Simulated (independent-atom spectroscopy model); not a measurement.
**Electron backscattering and penetration of ErBiW₂O₉**

Material: ErBiW₂O₉, density 8.009 g/cm³ (from a DFT-relaxed cell). Simulated by single-scattering Monte Carlo in a thick homogeneous target (6000 tracks per energy, so values carry statistical noise): Dirac partial-wave elastic cross sections of free atoms and continuous slowing down by the Joy-Luo formula, without straggling or secondary electrons. Tracks are followed down to 3 % of the beam energy or 100 eV, whichever is larger.

Input settings:

```yaml
task: "sem"
elements: ["Er", "Bi", "W", "O"]
counts: [1, 1, 2, 9]
density: 8.009   # g/cm^3
beam_energy: [10, 20, 50]   # keV
tilt: 0   # deg
```

Beam tilt 0° from the normal.

```
beam (keV)  backscatter coefficient  mean exit energy / beam energy  depth holding 99 % of tracks (nm)  median deposition depth (nm)  radius holding 90 % of exits (nm)
        10                     0.41                            0.74                                410                           120                                210
        20                     0.41                            0.76                               1200                           360                                600
        50                     0.44                            0.76                               5200                          1500                               2700
```

Run: 1.9 s of CPU time on 1 thread of Intel(R) Xeon(R) Processor @ 2.60GHz (shared host), peak memory 0.87 GiB.
